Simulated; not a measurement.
A starting guess for InP:

```xyz
2
Lattice="3.1791 0.0000 0.0000 0.0000 3.1791 0.0000 0.0000 0.0000 3.1791" Properties=species:S:1:pos:R:3 pbc="T T T"
In     0.0000     0.0000     0.0000
P      1.5896     1.5896     1.5896
```

Question: What pressure does the unnamed program at the r²SCAN level (PAW) find here?

Answer: 26.6 GPa.

Question: Cell and atoms are relaxed under the start's symmetry. What changes?

Answer: The volume grows by 24.7 % and the energy changes by -267 meV/atom; space group Pm-3m. Structure at the end of this first relaxation, on a coarse k-mesh:
```xyz
2
Lattice="3.4215 0.0000 0.0000 0.0000 3.4215 0.0000 0.0000 0.0000 3.4215" Properties=species:S:1:pos:R:3 pbc="T T T"
In     0.0000     0.0000     0.0000
P      1.7108     1.7108     1.7108
```

A made-up cell: these elements were put on the sites of a structure type; neither database checked (COD, Materials Project) lists it. It is not the phase usual at ambient conditions (space group No. 216). The r²SCAN relaxation kept the symmetry of its start; its stability against distortions is not shown here.

Potentials: the later of the program's two PAW sets.
